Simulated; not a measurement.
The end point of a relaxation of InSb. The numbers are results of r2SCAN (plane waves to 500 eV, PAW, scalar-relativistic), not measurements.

```
CELL_PARAMETERS angstrom
      2.15250     1.24275     3.51431
     -2.15250     1.24275     3.51431
      0.00000    -2.48549     3.51431
ATOMIC_POSITIONS crystal
  In 0.50000 0.50000 0.50000
  Sb 0.00000 0.00000 0.00000
```

### Question
Determine the symmetry and give the standard cell with its independent sites.

### Answer
Space group Fm-3m (No. 225); a = b = c = 6.088 Å, α = β = γ = 90.00°

| atom | site | symmetry | x | y | z |
|---|---|---|---|---|---|
| In | 4b | m-3m | 0.5000 | 0.5000 | 0.5000 |
| Sb | 4a | m-3m | 0.0000 | 0.0000 | 0.0000 |

This is the rock salt type.

### Question
Give the shortest distances between elements (the closest pairs, up to four, under 3.6 Å).

### Answer
In–Sb 3.04 Å.

| Item | Value |
|---|---|
| Volume per atom | 28.20 Å³ |
| Band gap | zero (metallic) |
| Density of states at the Fermi level | about 0.69 states/eV/atom (0.05 eV Fermi–Dirac broadening, 13×13×13 k-mesh) |

No spin polarisation in the result.

The run could not lose the symmetry of its start.

The first start was generated by placing the elements on the sites of a structure type. Materials Project lists a structure of InSb in the same space group, Fm-3m (No. 225); the sites were not compared with it, nor with measured phases. Known forms of InSb include space group No. 216.
